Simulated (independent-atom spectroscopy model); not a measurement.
**Microprobe k-ratios of RhSe₂**

Material: RhSe₂, density 8.093 g/cm³ (from a cell in the Crystallography Open Database). k-ratios are calculated against notional pure-element standards by Monte Carlo with 8000 tracks; absorption is included, secondary fluorescence is not, and H to Be give no line.

Beam 5 keV at normal incidence, take-off angle 52.5°.

| line | mass share (%) | k-ratio | k / mass fraction | escaping fraction | mean depth (nm) |
| --- | --- | --- | --- | --- | --- |
| Rh Lα | 39.5 | 0.380 | 0.96 | 0.97 | 24 |
| Se Lα | 60.5 | 0.599 | 0.99 | 0.94 | 34 |

Run: 0.21 s of CPU time on 1 thread of Intel(R) Xeon(R) Processor @ 2.60GHz (shared host), peak memory 0.87 GiB. The time includes the standards where they had not yet been cached.
